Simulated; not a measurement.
A starting guess for Cl:

```xyz
4
Lattice="3.1200 -2.2400 0.0000 3.1200 2.2400 0.0000 0.0000 0.0000 8.2600" Properties=species:S:1:pos:R:3 pbc="T T T"
Cl     3.1200    -0.5824     3.3040
Cl     3.1200    -1.6576     7.4340
Cl     3.1200     1.6576     0.8260
Cl     3.1200     0.5824     4.9560
```

What pressure and largest force component does plane-wave PAW r²SCAN find here?

-0.8 GPa and 0.22 eV/Å.

Cell and atoms are relaxed under the start's symmetry. What changes?

The volume shrinks by 3.2 % and the energy changes by -8 meV/atom; space group Cmce. Structure at the end of this first relaxation, on a coarse k-mesh:
```xyz
4
Lattice="3.2662 -2.0698 0.0000 3.2662 2.0698 0.0000 0.0000 0.0000 8.2666" Properties=species:S:1:pos:R:3 pbc="T T T"
Cl     3.2662    -0.4944     3.2575
Cl     3.2662    -1.5754     7.3908
Cl     3.2662     1.5754     0.8758
Cl     3.2662     0.4944     5.0091
```

The cell was relaxed with r²SCAN under the symmetry of its start. The substance is a gas or liquid at ambient conditions; this is its low-temperature solid. A crystal of weakly bound units computed without a dispersion correction: the cell and the soft elastic constants depend strongly on that.

Potentials: the earlier of the program's two PAW sets. The files were generated under PBE; for other functionals the program regenerates the frozen cores, and for LDA and PBEsol the local potential too.
